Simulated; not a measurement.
# Structure relaxation, Ga

The start is a generated cell, Ga built in the AFLOW prototype A_tI8_139_h (as in C). The cell and all atomic positions are relaxed at zero pressure with r2SCAN (plane waves to 500 eV, PAW, scalar-relativistic). First-step values are on the input's coarse k-mesh.

Input (later rounds restart from its end on a renewed k-mesh):
Input:
```yaml
crystal:
  lattice:
    - [-3.2103399, 3.2103399, 1.843064]
    - [3.2103399, -3.2103399, 1.843064]
    - [3.2103399, 3.2103399, -1.843064]
  atoms:
    - { symbol: Ga, position: [0.17916, 0.17916, 0.35832] }
    - { symbol: Ga, position: [0.82084, 0.17916, 0] }
    - { symbol: Ga, position: [0.17916, 0.82084, 0] }
    - { symbol: Ga, position: [0.82084, 0.82084, 0.64168] }
basis: { ecutwfc: 500, ecutrho_ratio: 4, xc_grid: 4, fft_grid_basis: typed }
kpoints: { mp_grid: { grid: [10, 10, 10] } }
hamiltonian:
  xc: r2scan
  dispersion: none
  pseudopotentials: { paw: { folder: ./paw }, kind: paw }
scf: { occupations: { method: fermi_dirac, width: 0.05 } }
relax: { f_tol: 0.01, max_steps: 100, cell: { stress_tol: 0.02 } }
output: { forces: true, stress: true }
```

**Question.** What pressure does the first self-consistent step give?

**Answer.** +23.5 GPa (positive: the cell is compressed).

**Question.** What is the largest force in the starting geometry, and on which atom (counted from 1)?

**Answer.** 0.17 eV/Å, on Ga1, Ga2, Ga3, Ga4 (atoms numbered as listed).

**Question.** By how much does the energy per atom fall from start to end?

**Answer.** 0.41 eV/atom.

**Question.** How does the volume per atom move from start to end?

**Answer.** +25.4 %, from 19.00 to 23.81 Å³/atom.

**Question.** How do the shortest distances between atoms change?

**Answer.** The closest pairs of elements (up to four, under 3.6 Å), start → end: Ga–Ga 2.25 → 2.45 Å.

**Question.** What does it relax into? Give the structure.

**Answer.** 
Space group I4/mmm (No. 139); a = b = 6.484 Å, c = 4.531 Å, α = β = γ = 90.00°

```csv
atom,site,symmetry,x,y,z
Ga,8h,m.2m,0.1987,0.1987,0.0000
```
(The calculation used a cell of 4 atoms; values per cell refer to that cell.)

The space group stays I4/mmm (No. 139) (the run could not lower it), with 4 atoms in the primitive cell. Final values are on a 13×13×13 k-mesh of the relaxed cell. No spin polarisation in the result.

The run could not lose the symmetry of its start: the end is stationary, and may be a saddle point rather than a minimum.

The relaxed structure here is a generated cell of Ga: the first start was made by placing the elements on the sites of a structure type, and the end was not matched to a known phase here, so it may be hypothetical. Known forms of Ga include space group No. 64.
